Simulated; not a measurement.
Monolayer BrSi (capped honeycomb (chair)-type, P-3m1 in the vacuum cell, 4 atoms) under equal strain ε along x and y, atoms relaxed, DFT-PBE with PAW potentials. Strained cells keep their 4 atoms and symmetry, so the height of the chair's buckling can relax but ripples longer than the cell can't form; words on stability below refer to the unstrained layer.

```csv
ε (%),tension xx (N/m),gap on the k-mesh (eV)
-4,?,?
-2,-1.65,1.22
0,-0.01,1.19
2,1.32,1.05
4,2.37,0.85
```

Q: Fit the shown tensions and predict the withheld one.

A: A parabola gives σ = -0.01 + 74.3ε + (-369)ε² N/m, whose slope estimates C11 + C12. At ε = -0.04 that is -3.57 N/m. The run itself gave -3.63 N/m.

Q: Do the same for the gap, with a straight line.

A: E_g = 1.14 + (-6.25)ε eV gives 1.39 eV. The run gave 1.13 eV, so a line does not hold over the range.

The layer was typed in or built on a layer type; whether it exists free-standing was not checked. The PBE relaxation kept the symmetry of its start; whether a distortion lowers the energy is not shown. Spin–orbit coupling is left out wherever it is not named.

Potentials: the later of the program's two PAW sets.
